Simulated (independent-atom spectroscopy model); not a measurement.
# X-ray reflectivity of MoS₂ / SiO₂

Model calculation of the specular X-ray reflectivity by Parratt recursion with Névot-Croce roughness and Henke factors; no beam divergence or background; θ is the grazing angle of incidence, not 2θ. Photon energy 8047.8 eV; layers from the top.

| layer | density (g/cm³) | thickness (nm) | roughness of its top (nm) |
| --- | --- | --- | --- |
| MoS₂ | 5.04 | 35.2 | 0.59 |
| SiO₂ | 2.2 | substrate | 0.35 |

(θ (°), log₁₀ R): (0.080, -0.01), (0.110, -0.02), (0.140, -0.02), (0.170, -0.03), (0.200, -0.04), (0.230, -0.05), (0.260, -0.07), (0.290, -0.11), (0.320, -0.32), (0.350, -0.82), (0.380, -1.00), (0.410, -1.65), (0.440, -1.26), (0.470, -1.70), (0.500, -2.20), (0.530, -1.72), (0.560, -1.94), (0.590, -2.79), (0.620, -2.26), (0.650, -2.12), (0.680, -2.60), (0.710, -3.13), (0.740, -2.50), (0.770, -2.52), (0.800, -3.16), (0.830, -3.31), (0.860, -2.78), (0.890, -2.87), (0.920, -3.60), (0.950, -3.54), (0.980, -3.05), (1.010, -3.17), (1.040, -3.97), (1.070, -3.81), (1.100, -3.32), (1.130, -3.43), (1.160, -4.26), (1.190, -4.09), (1.220, -3.57), (1.250, -3.67), (1.280, -4.48), (1.310, -4.41), (1.340, -3.82), (1.370, -3.89), (1.400, -4.65), (1.430, -4.76), (1.460, -4.06), (1.490, -4.09), (1.520, -4.78), (1.550, -5.15)

The reflectivity stays below one half from 0.32° on. Away from its ends the grid shows 10 minima deeper than 0.02 in log₁₀ R, and log₁₀ R is -5.2 at 1.55°.
